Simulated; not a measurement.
With the unnamed program at the PBEsol level (PAW), B in the orthorhombic phase (Cmce; B on 8f) relaxes to a = 2.926 Å, b = 5.306 Å, c = 3.248 Å.

Electronic character: metallic (no gap).

The bulk modulus is 270 GPa. The highest mode at Γ lies at 952 cm⁻¹.

The start of the workflow was typed in or built on a structure type; neither database checked (COD, Materials Project) lists it. It is not the phase usual at ambient conditions (space group No. 166). The PBEsol relaxation kept the symmetry of its start; of distortions, only those at the zone centre were tested. As this level gives no gap, phonon frequencies hold no LO–TO term and depend on the k-mesh and smearing (Fermi–Dirac, 0.1 eV here).

Potentials: the earlier of the program's two PAW sets. The files were generated under PBE; for other functionals the program regenerates the frozen cores, and for LDA and PBEsol the local potential too.
